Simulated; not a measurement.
Relaxed IrO2 (rutile):

```yaml
crystal:
  lattice:
    - [4.52931, 0.00000, 0.00000]
    - [0.00000, 4.52931, 0.00000]
    - [0.00000, 0.00000, 3.17991]
  atoms:
    - { symbol: Ir, position: [0.00000, 0.00000, 0.00000] }
    - { symbol: Ir, position: [0.50000, 0.50000, 0.50000] }
    - { symbol: O, position: [0.30844, 0.30844, 0.00000] }
    - { symbol: O, position: [0.80844, 0.19156, 0.50000] }
    - { symbol: O, position: [0.19156, 0.80844, 0.50000] }
    - { symbol: O, position: [0.69156, 0.69156, 0.00000] }
```

In each cell atom 3 (O, nearest neighbour Ir at 1.976 Å; its periodic images, 3.2 Å or more away, move with it) moves by s·(0.000, 0.000, 1.000) (along Cartesian z), the rest being held.

These are PBE (plane waves to 420 eV, PAW, scalar-relativistic) values and carry that method's errors. k mesh 8×8×12 (Γ-centred), Fermi-Dirac smearing 0.05 eV. Energies are smeared free energies. With partly filled bands, energies and forces of such displacements shift with the k mesh and the smearing. IrO2 is run without spin polarisation and with no Hubbard U. IrO2 was relaxed with its symmetry unable to fall. Spin-orbit coupling is left out, though Ir is heavy. The PAW data are the program's earlier set. ΔE is measured from the undisplaced structure. The last digit holds for this mesh only.

```csv
s (Å),ΔE (meV/cell)
-0.400,1752.8
-0.320,1105.9
-0.240,614.2
-0.160,withheld
-0.080,67.3
0.000,0.0
0.080,67.3
0.160,withheld
0.240,614.2
0.320,1105.9
0.400,1752.8
```

**Question.** Fit an even polynomial form (powers 2, 4, 6) to the given rows and predict ΔE at s = 0.160.

**Answer.** Least squares on the 9 given rows: ΔE = (10470)·s² + (3531)·s⁴ + (-3170)·s⁶, in meV/cell with s in Å; root-mean-square residual 0.13 meV/cell. At 0.160 the fit gives 270.3 meV/cell; the calculation gives 270.5 meV/cell, so the interpolation is off by -0.2 (-0.1 %). The quadratic term alone would give 268.0 meV/cell.

(For displaced atoms, the force is minus the slope of the energy, and its curvature is a force constant, which sets phonon frequencies.)
